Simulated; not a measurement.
# The Lu–Be–H system

Level of theory: DFT PBE, scalar-relativistic, plane waves, PAW. All cells share a 420 eV cutoff and Γ-centred k meshes spaced at most about 0.3 Å⁻¹ (about 0.25 or finer for metals, 2π included). No spin polarisation.

Formation energies are uncorrected and refer to the elements' standard structures at the same level (H₂ as a molecule).

Temperature and zero-point effects are left out. No dispersion correction is applied, so the spacing and binding between layers, chains or molecules are poorly described (Be3H2 P-3m1, Be2H3 R32, BeH4 P4/mmm). Kohn–Sham gaps at this level usually fall short of measured ones. With hydrogen, zero-point motion can shift formation energies by some tens of meV/atom.

Database cells and invented structures were relaxed alike (other known phases may be missing); the table has the lowest at each composition (cells that fell apart into unbonded atoms are left out). The Crystallography Open Database lists cells of BeH2 in space groups or compositions that no row was matched to. With those missing, distances from the hull are lower bounds, and a phase on this hull needn't be on the true one. Materials Project cells can be hypothetical.

```csv
phase,lowest structure,reached from,V (Å³/atom),ΔE_f (eV/atom),"above hull (eV/atom, at least)",gap on mesh (eV)
LuBe,Pm-3m (No. 221),MgNi type (Pm-3m),18.3,0.058,0.154,0.00
LuBe4,Im-3m (No. 229),NiHg4 type (Im-3m),21.5,1.793,1.945,0.00
LuBe6,Pm-3m (No. 221),CaB6 type (Pm-3m),14.8,0.858,1.022,0.00
LuBe13,Fm-3c (No. 226),a Materials Project cell,9.2,-0.177,0.000,0.00
Be4H,P-1 (No. 2),"a relaxed cell, shaken at random and relaxed again",8.3,0.142,0.161,0.00
Be3H2,P-3m1 (No. 164),ordered vacancies on the anion sites of caesium chloride,6.8,0.227,0.265,0.00
Be2H3,R32 (No. 155),Ni3Se2 type (R32),8.5,0.236,0.294,0.00
Be4H7,Cmmm (No. 65),"3-, 4-connected net, bridging atoms on its edges",13.6,0.231,0.292,0.00
LuH2,Fm-3m (No. 225),a cell as deposited in COD,10.5,-0.658,0.000,0.00
BeH2,Cc (No. 9),"a relaxed cell, shaken at random and relaxed again",10.3,-0.064,0.000,5.31
LuH3,P-3c1 (No. 165),a Materials Project cell,8.7,-0.574,0.000,0.01
BeH4,P4/mmm (No. 123),random cell,6.1,0.537,0.575,0.00
Lu3BeH3,Pm-3m (No. 221),random cell,18.1,0.062,0.513,0.00
```

On the hull of the phases computed: LuBe13, LuH2, BeH2, LuH3. The deepest is LuH2 at -0.658 eV/atom. Invented structures that reach it: BeH2.

LuBe in this cell would release 154 meV/atom by parting into 46.2 % Lu + 53.8 % LuBe13 (shares of atoms). Be4H in this cell would release 161 meV/atom by parting into 70.0 % Be + 30.0 % BeH2 (shares of atoms). Be3H2 in this cell would release 265 meV/atom by parting into 40.0 % Be + 60.0 % BeH2 (shares of atoms). Some structure types and database cells were kept out of the candidates from the start, so a known form may be missing.
